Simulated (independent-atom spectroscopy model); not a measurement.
Line intensities are computed for a thin foil, without absorption or detector efficiency. Only a fixed set of main lines is modelled (Kα, Kβ; from Sc Lℓ, Lη, Lα, Lβ1-4,6,15, Lγ1-3; from Gd Mα and Mβ, which are rough), and Siegbahn partners within 80 eV are merged at their weighted mean. Lines under 0.5 % are left out. Conditions: 80 keV beam, spectrum up to 20 keV.

Problem. Which composition gives this spectrum?

```
energy (keV)  relative intensity
       0.556                 1.2
       0.637                 9.3
       0.648                 2.9
       0.720                0.56
       1.254                21.4
       2.307               100.0
       2.464                 6.2
       2.905                 1.5
       3.286                39.3
       3.487                15.3
       3.559                 4.0
       3.714                 4.3
       3.922                 1.7
       4.160                0.76
       5.895                12.5
       6.490                 1.7
```

In this model the signal per atom, relative to the largest, is 0.951 for the peak at 5.895, 0.816 for the peak at 1.254, 0.954 for the peak at 2.307, 1.00 for the peak at 3.286.

A. MgMnInS₄
B. Mg₂Mn₃In₂S₁₆
C. Mg₂MnIn₃S₈
D. Mg₂Mn₃InS₈

Solution. C. Assignments: 0.556 Mn Lℓ, 0.637 Mn Lα1,2, 0.648 Mn Lβ1, 0.720 Mn Lβ3,4, 1.254 Mg Kα1,2, 2.307 S Kα1,2, 2.464 S Kβ1,3, 2.905 In Lℓ, 3.286 In Lα1,2, 3.487 In Lβ1, 3.559 In Lβ3,4, 3.714 In Lβ2,15, 3.922 In Lγ1, 4.160 In Lγ2,3, 5.895 Mn Kα1,2, 6.490 Mn Kβ1,3. Intensity over signal per atom gives Mn 12.5/0.951 ≈ 13, Mg 21.4/0.816 ≈ 26, S 100.0/0.954 ≈ 100, In 39.3/1.00 ≈ 39, in the ratio 1 : 2 : 8 : 3.
